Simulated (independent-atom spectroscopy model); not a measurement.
Angle-resolved photoemission from 8 nm Ga₂O₃ on Al₂O₃

Simulated: angle-resolved photoelectron peak ratio of a uniform film on a substrate, with effective attenuation lengths from TPP-2M inelastic mean free paths (nominal band gaps) corrected for elastic scattering by the single-scattering albedo, Dirac-Hartree-Slater cross sections, magic-angle geometry in the dipole approximation. Angles are from the surface normal. Film Ga₂O₃ (5.69 g/cm³) on Al₂O₃ (3.95 g/cm³), photon energy 1253.6 eV, peaks Ga 3p3/2 (film) and Al 2s (substrate).

Attenuation lengths: 1.81 nm for the film peak in the film, 1.78 nm for the substrate peak in the film and 2.39 nm in the substrate.

The ratio is R = R∞·[1 − exp(−d/(L_f cos θ))]/exp(−d/(L_s cos θ)), with L_f and L_s the first two lengths and R∞ = 1.660 the ratio of the bulk signals, which holds the third.

```tsv
emission angle (°)	film/substrate ratio
0	146
10	157
20	196
30	295
```
